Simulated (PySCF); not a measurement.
A molecule has these computed properties:

```
Quantity                                                                                              Value
-----------------------------------------------------------------------------------------------  ----------
mean static polarisability (PBE/def2-TZVPD, PySCF; gas phase, geometry B3LYP-D3(BJ)/def2-SVP)    44.1 bohr³
orbital gap (PBE/def2-TZVPD, PySCF; gas phase, geometry B3LYP-D3(BJ)/def2-SVP)                      1.58 eV
orbital gap (ωB97X/def2-TZVPD, PySCF; gas phase, geometry B3LYP-D3(BJ)/def2-SVP)                    8.40 eV
mean static polarisability (ωB97X/def2-TZVPD, PySCF; gas phase, geometry B3LYP-D3(BJ)/def2-SVP)  44.1 bohr³
highest occupied level (PBE/def2-TZVPD, PySCF; gas phase, geometry B3LYP-D3(BJ)/def2-SVP)         -14.55 eV
highest occupied level (ωB97X/def2-TZVPD, PySCF; gas phase, geometry B3LYP-D3(BJ)/def2-SVP)       -18.30 eV
```

Which substance is it?
A) ClCrO2+ (SMILES [O]=[Cr+](=[O])[Cl])
B) HClSi (SMILES [SiH]Cl)
C) Cl2Sn+ (SMILES [Cl][Sn+][Cl], multiplicity 2)
D) CClF2+ (SMILES F[C+](F)Cl)

A, ClCrO2+ (SMILES [O]=[Cr+](=[O])[Cl]). The others differ: Cl2Sn+ (SMILES [Cl][Sn+][Cl], multiplicity 2) has mean static polarisability 64.1 bohr³ (PBE/def2-TZVPD, PySCF; gas phase, geometry B3LYP-D3(BJ)/def2-TZVP) and mean static polarisability 60.9 bohr³ (ωB97X/def2-TZVPD, PySCF; gas phase, geometry PBE0-D3(BJ)/def2-TZVP); HClSi (SMILES [SiH]Cl) has highest occupied level -5.98 eV (PBE/def2-TZVPD, PySCF; gas phase, geometry PBE-D3(BJ)/def2-TZVP) and orbital gap 2.09 eV (PBE/def2-TZVPD, PySCF; gas phase, geometry PBE-D3(BJ)/def2-TZVP); CClF2+ (SMILES F[C+](F)Cl) has orbital gap 4.89 eV (PBE/def2-TZVPD, PySCF; gas phase, geometry ωB97X-D3(BJ)/def2-TZVP) and mean static polarisability 25.2 bohr³ (PBE/def2-TZVPD, PySCF; gas phase, geometry ωB97X-D3(BJ)/def2-TZVP).
